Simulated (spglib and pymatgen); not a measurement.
## ZrRu: a form to analyse

```yaml
crystal:
  lattice:
    - [3.26200, 0.00000, 0.00000]
    - [0.00000, 3.26200, 0.00000]
    - [0.00000, 0.00000, 3.26200]
  atoms:
    - { symbol: Zr, position: [0.50000, 0.50000, 0.50000] }
    - { symbol: Ru, position: [0.00000, 0.00000, 0.00000] }
```

Task: Write the same structure as an XYZ file.

Result: 
```xyz
2
Lattice="3.2620 0.0000 0.0000 0.0000 3.2620 0.0000 0.0000 0.0000 3.2620" Properties=species:S:1:pos:R:3 pbc="T T T"
Zr     1.6310     1.6310     1.6310
Ru     0.0000     0.0000     0.0000
```

Structure: Materials Project mp-214, relaxed with DFT. (spglib and pymatgen; tolerance 0.01 Å.)
